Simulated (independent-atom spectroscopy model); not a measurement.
# K₂ZnCr₄H₄O₁₆: electron backscattering and penetration

Material: K₂ZnCr₄H₄O₁₆, density 2.639 g/cm³ (from a DFT-relaxed cell). Monte Carlo simulation with 6000 electron tracks, free-atom Dirac elastic cross sections and the Joy-Luo stopping power; no straggling, secondaries or channelling.

Beam tilt 70° from the normal.

```csv
beam (keV),backscatter coefficient,mean exit energy / beam energy,depth holding 99 % of tracks (nm),median deposition depth (nm),radius holding 90 % of exits (nm)
2,0.47,0.72,62,13,46
5,0.49,0.75,270,63,200
20,0.49,0.78,2800,730,2000
```

Run: 0.59 s of CPU time on 1 thread of Intel(R) Xeon(R) Processor @ 2.60GHz (shared host), peak memory 0.87 GiB.
